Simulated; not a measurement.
A run. Input:

Input:
```yaml
crystal:
  lattice:
    - [4.0716237417, 0.0, 0.0]
    - [0.0, 5.0301212635, 0.0]
    - [0.0, 0.0, 4.4832469449]
  atoms:
    - { symbol: Si, position: [0.5, 0.3481621642, 0.75] }
    - { symbol: Si, position: [0.5, 0.6518378358, 0.25] }
    - { symbol: Si, position: [0.0, 0.1518378358, 0.25] }
    - { symbol: Si, position: [0.0, 0.8481621642, 0.75] }
    - { symbol: O, position: [0.268831414, 0.617942932, 0.5803929304] }
    - { symbol: O, position: [0.731168586, 0.382057068, 0.4196070696] }
    - { symbol: O, position: [0.231168586, 0.882057068, 0.0803929304] }
    - { symbol: O, position: [0.768831414, 0.117942932, 0.9196070696] }
    - { symbol: O, position: [0.768831414, 0.882057068, 0.4196070696] }
    - { symbol: O, position: [0.231168586, 0.117942932, 0.5803929304] }
    - { symbol: O, position: [0.731168586, 0.617942932, 0.9196070696] }
    - { symbol: O, position: [0.268831414, 0.382057068, 0.0803929304] }
kpoints:
  mp_grid: { grid: [7, 6, 6] }
  band_path:
    path:
      - [[0.0, 0.0, 0.0], [0.5, 0.0, 0.0], [0.5, 0.5, 0.0], [0.0, 0.5, 0.0], [0.0, 0.0, 0.0], [0.0, 0.0, 0.5], [0.5, 0.0, 0.5], [0.5, 0.5, 0.5], [0.0, 0.5, 0.5], [0.0, 0.0, 0.5]]  # Γ-X-S-Y-Γ-Z-U-R-T-Z
      - [[0.5, 0.0, 0.0], [0.5, 0.0, 0.5]]  # X-U
      - [[0.0, 0.5, 0.0], [0.0, 0.5, 0.5]]  # Y-T
      - [[0.5, 0.5, 0.0], [0.5, 0.5, 0.5]]  # S-R
      - [VBM, CBM]
    npoints: 9
hamiltonian:
  xc: r2scan
  pseudopotentials: { kind: paw }
scf:
  n_extra_bands: 24
  convergence: { dr2_threshold: 0.0000000001 }
  occupations: { method: fixed }
checkpoint: { write: static.run }
output:
  forces: true
  stress: true
  eigenvalues: true
  cutoff_correction: 700 eV
  dos:
    e_range: [-15.0, 12.0]
    de: 0.05
    nscf_kmesh: { grid: [10, 9, 9] }
    projected: { site_lists: { cell: [O, Si] } }
```

Output (shortened):

```
Pseudopotential: Si, paw, valence charge 4
Pseudopotential: O, paw, valence charge 6
Functional definition: r2SCAN
Crystal: 12 atoms, lattice volume = 91.820 Å³
Basis set: ecut = 500 eV, 2337 PW (Γ), exchange–correlation on 120×160×144 points (64 copies of the dense FFT grid, shifted against one another)
Bands: 56, of which v1, the nominal top of the filled ones, is band 32 counted from 1 (31 counted from 0)
Symmetry: 8 space group operations
Space group: Pbcn (ITA 60), of the structure as read, at distance tolerance 4.5e-5 Å
k-points: 64 of 252
SCF iter   1: F=—  HF=-7117.379165 eV  |F-HF|=—  |Δ(HF+E_count)|=         —  Δρ=1.15e-2  dr2=1.11e-1  dr2_τ=1.03e0  ethr=1.77e-3  ⟨swp⟩=5.0  Hψ=14021  notcnv=0  defer=1397
preconditioner: auto → Resta (q_TF=auto, 2.569 Å⁻¹)
SCF iter   2: F=—  HF=-7117.980980 eV  |F-HF|=—  |Δ(HF+E_count)|=   6.02e-1  Δρ=7.31e-3  dr2=3.46e-2  dr2_τ=1.99e-3  ethr=1.74e-4  ⟨swp⟩=2.8  Hψ=6449  notcnv=0  defer=1403
SCF iter   3: F=—  HF=-7117.978565 eV  |F-HF|=—  |Δ(HF+E_count)|=   2.42e-3  Δρ=1.18e-3  dr2=6.59e-4  dr2_τ=1.25e-4  ethr=5.40e-5  ⟨swp⟩=2.0  Hψ=4076  notcnv=0  defer=1404
SCF iter   4: F=—  HF=-7117.978584 eV  |F-HF|=—  |Δ(HF+E_count)|=   1.81e-5  Δρ=3.85e-4  dr2=1.23e-4  dr2_τ=7.21e-6  ethr=1.03e-6  ⟨swp⟩=2.0  Hψ=4428  notcnv=0  defer=1406
SCF iter   5: F=—  HF=-7117.978575 eV  |F-HF|=—  |Δ(HF+E_count)|=   8.44e-6  Δρ=6.13e-5  dr2=1.88e-6  dr2_τ=3.57e-7  ethr=1.91e-7  ⟨swp⟩=2.4  Hψ=4540  notcnv=0  defer=1238
SCF iter   6: F=—  HF=-7117.978579 eV  |F-HF|=—  |Δ(HF+E_count)|=   3.93e-6  Δρ=1.26e-5  dr2=9.40e-8  dr2_τ=5.38e-9  ethr=2.94e-9  ⟨swp⟩=2.4  Hψ=4536  notcnv=0  defer=1177
SCF iter   7: F=—  HF=-7117.978579 eV  |F-HF|=—  |Δ(HF+E_count)|=   2.05e-8  Δρ=1.03e-6  dr2=7.28e-10  dr2_τ=5.06e-11  ethr=1.47e-10  ⟨swp⟩=2.5  Hψ=4668  notcnv=0  defer=1177
SCF iter   8: F=-7117.978579 eV  HF=-7117.978579 eV  |F-HF|=6.37e-12  |Δ(HF+E_count)|=  1.96e-10  Δρ=1.93e-7  dr2=2.61e-11  dr2_τ=1.23e-12  ethr=1.00e-12  ⟨swp⟩=12.6  Hψ=24239  notcnv=0
SCF 1 converged in 8 iterations: F = -7117.978579 eV  dr2 = 2.61e-11
NSCF: frozen V_eff on 64 k-points
NSCF: frozen V_eff on 64 k-points
NSCF: frozen V_eff on 64 k-points
NSCF: frozen V_eff on 46 k-points
NSCF: frozen V_eff on 15 k-points
NSCF: frozen V_eff on 7 k-points
NSCF: frozen V_eff on 7 k-points
NSCF: frozen V_eff on 7 k-points
NSCF: frozen V_eff on 7 k-points
NSCF: frozen V_eff on 122 k-points
NSCF: frozen V_eff on 150 k-points
SCF converged after 8 iterations
Free energy (F): -7117.978579 eV
Harris-Foulkes:  -7117.978579 eV  (|F-HF|=6.37e-12)
Internal energy: -7117.978579 eV  (E = F + TS)
E sigma→0 (E₀):  -7117.978579 eV
Estimated correction to a cutoff of 700 eV: -0.033656 eV
Fermi energy:    10.027290 eV
--- Per-component energies (eV) ---
  E_band       = 108.987842
  E_kinetic    = 1640.451926
  E_local      = -2383.537440  (includes V_loc(G=0)·N_el)
  E_nonlocal   = 463.209115
  E_hartree    = 854.629940
  E_xc         = -808.050243
  E_vxc        = -1067.220128  (∫ρ·V_xc dr)
  E_paw        = -3366.065101  (= ΣΔE_a)
  E_vpaw       = -316.829751  (= ΣTr[D̂ρ^β])
  E_aug_tail   = 0.008687  (compensation charges beyond the density's cutoff)
  E_vtau       = 63.645303  (kinetic-family band-sum trace: ∫τ·v_τ [+ j·A + Jᵃ·Aᵃ] dr)
  E_ewald      = -3518.064203
  E_core_change = -0.561259  (= ΣΔE_core)
  E_smearing   =  0.000000  (= −TS)
  E_closure    = 0.000000  (closes the sum)
  Σ components = -7117.978579   (vs F -7117.978579, Δ=0.00e0)
  [band-id]    e_kinetic+e_local+e_nonlocal+2·e_hartree+e_vxc+e_vpaw+e_augmentation_tail+e_vtau = 108.987591   (vs E_band 108.987842, Δ=-2.51e-4)
--- Forces (eV/Å), atoms counted from 1 ---
  atom   1  Si     0.00000000    -0.00178125     0.00000000
  atom   2  Si     0.00000000     0.00178125     0.00000000
  atom   3  Si     0.00000000     0.00178125     0.00000000
  atom   4  Si     0.00000000    -0.00178125     0.00000000
  atom   5  O     -0.00003579     0.00009267    -0.00018588
  atom   6  O      0.00003579    -0.00009267     0.00018588
  atom   7  O      0.00003579    -0.00009267    -0.00018588
  atom   8  O     -0.00003579     0.00009267     0.00018588
  atom   9  O     -0.00003579    -0.00009267     0.00018588
  atom  10  O      0.00003579     0.00009267    -0.00018588
  atom  11  O      0.00003579     0.00009267     0.00018588
  atom  12  O     -0.00003579    -0.00009267    -0.00018588
  max |Σ_I F_I| component: 3.85e-18 eV/Å
--- Stress (GPa, compression-positive) ---
       -0.003445       0.000000       0.000000
        0.000000      -0.000852       0.000000
        0.000000       0.000000      -0.006378
  P = ⅓ Tr σ = -0.0036 GPa (-0.036 kbar)
--- Band table (eV; the first three rows and the last of 64) ---
  k-point 0: bands = ["-13.0782", "-10.2919", "-10.0686", "-9.7744", "-9.4953", "-8.8115", "-8.8071", "-8.5788", "-0.3783", "0.6872", "1.5969", "1.8701", "2.7150", "3.0694", "3.4242", "4.3362", "4.6566", "5.0673", "5.3113", "5.4743", "5.9477", "6.2487", …
  k-point 1: bands = ["-12.9441", "-10.4403", "-10.2258", "-9.7502", "-9.4246", "-8.8532", "-8.7405", "-8.6275", "-0.3547", "0.8949", "1.0481", "2.5882", "3.0005", "3.1416", "3.2284", "4.1096", "4.3328", "4.6070", "5.6093", "6.1112", "6.1161", "6.3071", …
  k-point 2: bands = ["-12.5526", "-11.1835", "-10.0507", "-9.7333", "-9.2316", "-8.9282", "-8.7730", "-8.7544", "-0.2696", "0.2924", "2.0371", "2.9785", "3.0281", "3.3094", "3.7000", "3.7031", "3.8552", "4.5080", "5.3166", "5.9984", "6.1698", "6.2857", …
  k-point 63: bands = ["-10.6364", "-10.6364", "-10.5828", "-10.5828", "-9.5266", "-9.5266", "-9.4466", "-9.4466", "1.3274", "1.3274", "1.7184", "1.7184", "3.6591", "3.6591", "3.8642", "3.8642", "4.8242", "4.8242", "4.9704", "4.9704", "6.7780", "6.7780", …
```

Cost: around 5 core-minutes (rough) on shared cores.

The workflow started from a Materials Project entry (that database holds measured and hypothetical structures alike); the Crystallography Open Database copy checked does not list it. It is not the phase usual at ambient conditions (space group No. 92, 152, 154). The r²SCAN relaxation kept the symmetry of its start; of distortions, only those at the zone centre were tested.

Potentials: the later of the program's two PAW sets.

The program is a plane-wave DFT code.
